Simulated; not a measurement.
### Question
NaZnSb in space group P4/nmm (No. 129; Zn on 2b, Na on 2c, Sb on 2c) is relaxed with PBE in a plane-wave PAW code. What lattice parameters of the conventional cell result?

### Answer
a = 4.471 Å, c = 7.500 Å.

### Question
Give the free coordinates with the occupied sites.

### Answer
In one choice of origin and axes:

```csv
atom,site,symmetry,x,y,z
Zn,2b,-4m2,0.5000,0.5000,0.5000
Na,2c,4mm,0.5000,0.0000,0.1574
Sb,2c,4mm,0.0000,0.5000,0.2769
```

### Question
Is it a metal or does it have a gap at this level?

### Answer
No gap at this level.

The workflow started from an entry of the Crystallography Open Database (COD). Whether it is the stable phase at ambient conditions was not checked. Symmetry was held in the PBE relaxation; its stability against distortions is not shown here. Scalar-relativistic: spin–orbit coupling is off unless named, which matters more the heavier the elements.

Potentials: the later of the program's two PAW sets.
